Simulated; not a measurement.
TaS$_{2}$ (R3m), relaxed with r²SCAN (plane waves, PAW): a = b = 3.3361 Å, c = 19.1625 Å, α = β = 90.00°, γ = 120.00°.

```
Quantity        Value
--------------  -----
ΔH_f (eV/atom)  -1.19
```

Question: The same phase is relaxed and computed with PBE+D3(BJ) in the same code. What are the cell and these values now?

Answer: a = b = 3.300 Å, c = 17.874 Å, α = β = 90.00°, γ = 120.00°.

* **ΔH_f (eV/atom)**: -1.10

Not the usual ambient phase: TaS2, R3m (Ta on 3a, S on 3a, S on 3a). Weakly bound layers, chains or molecules computed without a dispersion correction, so cells and soft constants are ill determined: TaS2, R3m (Ta on 3a, S on 3a, S on 3a) with r²SCAN. All cells were relaxed under the symmetry of their starts (and spin orders); stability against distortions was not tested throughout. Rows with no word on spin ran without spin polarisation. Spin–orbit coupling is left out wherever it is not named.

Potentials: the later of the program's two PAW sets.

The program is a plane-wave DFT code.

Formation energies count from the lowest solids of the elements computed at the same level, not from gases.
